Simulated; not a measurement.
Input file for the program:

Input:
```yaml
crystal:
  lattice:
    - [4.0264682376, 0.0, 0.0]
    - [0.0, 4.0264682376, 0.0]
    - [0.0, 0.0, 4.0264682376]
  atoms:
    - { symbol: K, position: [0.5, 0.5, 0.5] }
    - { symbol: Nb, position: [0.0, 0.0, 0.0] }
    - { symbol: O, position: [0.0, 0.5, 0.0] }
    - { symbol: O, position: [0.5, 0.0, 0.0] }
    - { symbol: O, position: [0.0, 0.0, 0.5] }
kpoints:
  mp_grid: { grid: [7, 7, 7] }
hamiltonian:
  xc: pbe
  pseudopotentials: { kind: paw }
scf:
  occupations: { method: fixed }
phonons:
  method: dfpt
  response_accuracy: low
  eigenvectors: true
  rigid_motions: translations
  dielectric: true
  raman: true
```

Output (shortened):

```
Pseudopotential: K, paw, valence charge 9
Pseudopotential: Nb, paw, valence charge 13
Pseudopotential: O, paw, valence charge 6
Functional definition: PBE
Crystal: 5 atoms, lattice volume = 65.279 Å³
Basis set: ecut = 420 eV, 1309 PW (Γ), exchange–correlation on 54×54×54 points (8 copies of the dense FFT grid, shifted against one another)
Bands: 25, of which v1, the nominal top of the filled ones, is band 20 counted from 1 (19 counted from 0)
Symmetry: 48 space group operations
k-points: 100 of 343 (irreducible under 2 space group operations, time reversal used)
SCF iter   1: F=—  HF=-7797.526068 eV  |F-HF|=—  |Δ(HF+E_count)|=         —  Δρ=1.23e-3  dr2=2.12e-4  ethr=1.77e-3  ⟨swp⟩=4.2  Hψ=10358  notcnv=0  defer=267
preconditioner: auto → Resta (q_TF=auto, 2.514 Å⁻¹)
SCF iter   2: F=—  HF=-7797.526520 eV  |F-HF|=—  |Δ(HF+E_count)|=   4.52e-4  Δρ=6.53e-4  dr2=7.66e-5  ethr=5.29e-7  ⟨swp⟩=2.1  Hψ=5597  notcnv=0  defer=282
SCF iter   3: F=—  HF=-7797.526642 eV  |F-HF|=—  |Δ(HF+E_count)|=   1.22e-4  Δρ=3.31e-4  dr2=7.09e-5  ethr=1.92e-7  ⟨swp⟩=2.0  Hψ=3877  notcnv=0  defer=276
SCF iter   4: F=—  HF=-7797.526628 eV  |F-HF|=—  |Δ(HF+E_count)|=   1.36e-5  Δρ=4.65e-5  dr2=1.27e-6  ethr=1.77e-7  ⟨swp⟩=2.0  Hψ=3058  notcnv=0  defer=162
SCF iter   5: F=—  HF=-7797.526628 eV  |F-HF|=—  |Δ(HF+E_count)|=   1.39e-7  Δρ=2.25e-5  dr2=4.35e-7  ethr=3.19e-9  ⟨swp⟩=2.0  Hψ=4276  notcnv=0  defer=100
SCF iter   6: F=—  HF=-7797.526628 eV  |F-HF|=—  |Δ(HF+E_count)|=   3.08e-8  Δρ=1.22e-5  dr2=1.41e-7  ethr=1.09e-9  ⟨swp⟩=1.0  Hψ=2400  notcnv=0  defer=100
SCF iter   7: F=—  HF=-7797.526628 eV  |F-HF|=—  |Δ(HF+E_count)|=   9.02e-9  Δρ=3.93e-6  dr2=1.45e-8  ethr=3.52e-10  ⟨swp⟩=1.8  Hψ=2477  notcnv=0  defer=100
SCF iter   8: F=-7797.526628 eV  HF=-7797.526628 eV  |F-HF|=5.37e-11  |Δ(HF+E_count)|=   2.01e-9  Δρ=3.29e-7  dr2=8.99e-11  ethr=1.00e-12  ⟨swp⟩=11.1  Hψ=17389  notcnv=0
SCF 1 converged in 8 iterations: F = -7797.526628 eV  dr2 = 8.99e-11
NSCF: frozen V_eff on 7 k-points
DFPT response loops at Γ: preconditioner auto → none (the input reference at scf.mixing.eps_inf says where Resta's filter doesn't serve); β = 0.50 …
── the response to a field inside a basis, on 8×8×8 k-points: an SCF that follows is theirs, and a resumed run solves both again ──
Crystal: 5 atoms, lattice volume = 65.279 Å³
Bands: 21, of which v1, the nominal top of the filled ones, is band 20 counted from 1 (19 counted from 0)
k-points: 20
SCF iter   1: F=—  HF=-7797.520390 eV  |F-HF|=—  |Δ(HF+E_count)|=         —  Δρ=3.38e-4  dr2=1.51e-5  ethr=1.00e-1
preconditioner: auto → Resta (q_TF=auto, 2.514 Å⁻¹)
SCF iter   2: F=—  HF=-7797.520392 eV  |F-HF|=—  |Δ(HF+E_count)|=   2.46e-6  Δρ=1.52e-4  dr2=5.82e-6  ethr=3.78e-8
SCF iter   3: F=—  HF=-7797.520394 eV  |F-HF|=—  |Δ(HF+E_count)|=   1.36e-6  Δρ=7.29e-5  dr2=7.26e-7  ethr=1.45e-8
SCF iter   4: F=—  HF=-7797.520394 eV  |F-HF|=—  |Δ(HF+E_count)|=   5.22e-7  Δρ=8.05e-6  dr2=4.06e-8  ethr=1.81e-9
SCF iter   5: F=—  HF=-7797.520394 eV  |F-HF|=—  |Δ(HF+E_count)|=   1.11e-8  Δρ=1.46e-6  dr2=2.14e-9  ethr=1.01e-10
SCF iter   6: F=—  HF=-7797.520394 eV  |F-HF|=—  |Δ(HF+E_count)|=  1.14e-10  Δρ=3.65e-7  dr2=1.20e-10  ethr=5.35e-12
SCF iter   7: F=-7797.520394 eV  HF=-7797.520394 eV  |F-HF|=2.73e-12  |Δ(HF+E_count)|=  9.09e-12  Δρ=6.02e-8  dr2=1.85e-12  ethr=1.00e-12
SCF 1 converged in 7 iterations: F = -7797.520394 eV  dr2 = 1.85e-12
DFPT response loops at Γ: mixed as the last ones told, above
DFPT response loops at Γ: mixed as the last ones told, above
SCF converged after 8 iterations
Free energy (F): -7797.526628 eV
Harris-Foulkes:  -7797.526628 eV  (|F-HF|=5.37e-11)
Internal energy: -7797.526628 eV  (E = F + TS)
E sigma→0 (E₀):  -7797.526628 eV
Fermi energy:    8.098643 eV
--- Per-component energies (eV) ---
  E_band       = -231.369273
  E_kinetic    = 1173.410395
  E_local      = -2399.381090  (includes V_loc(G=0)·N_el)
  E_nonlocal   = 269.977623
  E_hartree    = 813.572452
  E_xc         = -533.395012
  E_vxc        = -661.933186  (∫ρ·V_xc dr)
  E_paw        = -4327.125248  (= ΣΔE_a)
  E_vpaw       = -240.595217  (= ΣTr[D̂ρ^β])
  E_aug_tail   = 0.007235  (compensation charges beyond the density's cutoff)
  E_ewald      = -2794.592982
  E_smearing   =  0.000000  (= −TS)
  E_closure    = 0.000000  (closes the sum)
  Σ components = -7797.526628   (vs F -7797.526628, Δ=0.00e0)
  [band-id]    e_kinetic+e_local+e_nonlocal+2·e_hartree+e_vxc+e_vpaw+e_augmentation_tail = -231.369337   (vs E_band -231.369273, Δ=-6.35e-5)
--- Band table (eV; the first three rows and the last of 100) ---
  k-point 0: bands = ["-46.8148", "-22.8723", "-22.8723", "-22.8723", "-19.1847", "-8.9593", "-8.5227", "-8.5227", "-2.7224", "-2.7224", "-2.7224", "5.9251", "5.9251", "5.9251", "7.1212", "7.1212", "7.1212", "7.5014", "7.5014", "7.5014", "9.6855", "9.6855", …
  k-point 1: bands = ["-46.8144", "-22.8962", "-22.8715", "-22.8715", "-19.1800", "-8.9179", "-8.5187", "-8.4077", "-2.7161", "-2.7161", "-2.6990", "5.4566", "5.8930", "5.8930", "6.8137", "6.8137", "6.9836", "7.0365", "7.4144", "7.4144", "9.7055", "10.2671", …
  k-point 2: bands = ["-46.8137", "-22.9492", "-22.8696", "-22.8696", "-19.1695", "-8.9036", "-8.5099", "-8.0414", "-2.7020", "-2.7020", "-2.6460", "4.2308", "5.7991", "5.7991", "6.3034", "6.3034", "6.4155", "6.8551", "7.3488", "7.3488", "9.7512", "11.3283", …
  k-point 99: bands = ["-46.8110", "-22.9835", "-22.9833", "-22.8873", "-19.1485", "-8.4900", "-7.7259", "-7.7129", "-2.7663", "-2.7633", "-2.6799", "3.0430", "3.4868", "3.9756", "5.0948", "5.1257", "5.8811", "7.1387", "7.1666", "8.0557", "12.2885", …
--- Phonons (Γ-DFPT): 4 representative perturbations + reference, on 100 of 343 k-points (Σ response iterations 12) ---
  ASR residual: 1.473e-3 → 0.000e0 eV/Å²; symmetrization residual: 4.408e-5 eV/Å²
  ASR residual per site (eV/Å²): 9.71e-5 1.47e-3 1.01e-3 1.01e-3 1.01e-3
  Γ frequencies (cm⁻¹): -238.88 -238.88 -238.88 0.00 0.00 0.00 179.98 179.98 179.98 252.64 252.64 252.64 465.40 465.40 465.40
  ε∞ (high-frequency dielectric tensor):
        6.460902     0.000000     0.000000
        0.000000     6.460902     0.000000
        0.000000     0.000000     6.460902
  ε⁰ (static dielectric tensor): not given — an optical mode at Γ is not stable, and the ionic part, a sum over the modes at Γ, is formed only where all of …
  softest optical mode at Γ: -238.88 cm⁻¹; the repairs (sum rule, projections) moved no ω² at Γ by more than (5.32 cm⁻¹)²
  Born effective charges Z* (e; rows j = field, columns β = displacement):
    site 0:
         1.13685    0.00000    0.00000
         0.00000    1.13685    0.00000
         0.00000    0.00000    1.13685
    site 1:
         9.66964    0.00000    0.00000
         0.00000    9.66964    0.00000
         0.00000    0.00000    9.66964
    site 2:
        -1.72311    0.00000    0.00000
         0.00000   -7.36027    0.00000
         0.00000    0.00000   -1.72311
    site 3:
        -7.36027    0.00000    0.00000
         0.00000   -1.72311    0.00000
         0.00000    0.00000   -1.72311
    site 4:
        -1.72311    0.00000    0.00000
         0.00000   -1.72311    0.00000
         0.00000    0.00000   -7.36027
  Z* charge neutrality: 4.458e-7 e pre-enforcement
  solved inside a basis spanned on kpoints, on 8×8×8 k-points transformed towards the longest dipole: ε∞ is read to err by 2.0e-2, Z* by 3.6e-2 e (field_mesh …
  Raman tensors (in the event stream and the table raman_tensors.tsv) …
  optical modes at Γ without the LO–TO term, one row a degenerate level:
      ω (cm⁻¹)  modes    IR ((D/Å)²/amu)  static Raman (Å⁴/amu)  depolarisation
       -238.88      3           284.1634                 0.0000               —
        179.98      3             5.1454                 0.0000               —
        252.64      3             0.0000                 0.0000               —
        465.40      3            42.6811                 0.0000               —
  optical modes at Γ + LO–TO along q̂ = [1.0000, 0.0000, 0.0000]:
      ω (cm⁻¹)  modes    IR ((D/Å)²/amu)  static Raman (Å⁴/amu)  depolarisation
       -238.88      2           189.4422                 0.0000               —
        174.01      1             0.0988                 0.0000               —
        179.98      2             3.4303                 0.0000               —
        252.64      3             0.0000                 0.0000               —
        400.13      1             5.9504                 0.0000               —
        465.40      2            28.4540                 0.0000               —
        749.11      1           104.6140                 0.0000               —
  optical modes at Γ + LO–TO along q̂ = [0.0000, 1.0000, 0.0000]:
      ω (cm⁻¹)  modes    IR ((D/Å)²/amu)  static Raman (Å⁴/amu)  depolarisation
       -238.88      2           189.4422                 0.0000               —
        174.01      1             0.0988                 0.0000               —
        179.98      2             3.4303                 0.0000               —
        252.64      3             0.0000                 0.0000               —
        400.13      1             5.9504                 0.0000               —
        465.40      2            28.4540                 0.0000               —
        749.11      1           104.6140                 0.0000               —
  optical modes at Γ + LO–TO along q̂ = [0.0000, 0.0000, 1.0000]:
      ω (cm⁻¹)  modes    IR ((D/Å)²/amu)  static Raman (Å⁴/amu)  depolarisation
       -238.88      2           189.4422                 0.0000               —
        174.01      1             0.0988                 0.0000               —
        179.98      2             3.4303                 0.0000               —
        252.64      3             0.0000                 0.0000               —
        400.13      1             5.9504                 0.0000               —
        465.40      2            28.4540                 0.0000               —
        749.11      1           104.6140                 0.0000               —
```

Cost: around 5 core-minutes (rough) on shared cores.

Space group Pm-3m (cubic perovskite). This is a known high-temperature phase of the composition, computed here at zero pressure and temperature. The cell was relaxed with PBE under the symmetry of its start. At this level the phase is dynamically unstable (imaginary phonons). The run is not spin-polarised. Scalar-relativistic: spin–orbit coupling is off unless named, which matters more the heavier the elements.

Potentials: the later of the program's two PAW sets.

The program is a plane-wave DFT code.
